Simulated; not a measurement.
Given:

TiO2:
```xyz
12
Lattice="4.8040 0.0000 0.0000 0.0000 4.8661 0.0000 -0.8647 0.0000 4.9660" Properties=species:S:1:pos:R:3 pbc="T T T"
Ti     0.7128     2.1679     3.5484
Ti     3.2264     2.6982     1.4176
Ti     2.7941     4.6010     3.9005
Ti     1.1452     0.2651     1.0654
O      1.3110     3.6108     4.7840
O      2.6283     1.2553     0.1819
O      2.1959     1.1777     2.6649
O      1.7434     3.6884     2.3010
O      0.0005     1.5684     1.7492
O      3.9388     3.2977     3.2168
O      4.3711     4.0015     0.7338
O     -0.4319     0.8646     4.2322
```

This is the r²SCAN-relaxed structure.

All from r²SCAN (plane waves, PAW), unless another level is named. Give the Bader charges.

Ti +2.34, O -1.21 to -1.14 e.

Space group P2_1/c. The workflow started from a Materials Project entry (that database holds measured and hypothetical structures alike); the Crystallography Open Database files this formula in space group No. 14, but the cells were not matched. It is not the phase usual at ambient conditions (space group No. 61, 136, 141). Symmetry was held in the r²SCAN relaxation; whether a distortion lowers the energy is not shown. No spin polarisation was allowed.

Potentials: the later of the program's two PAW sets.
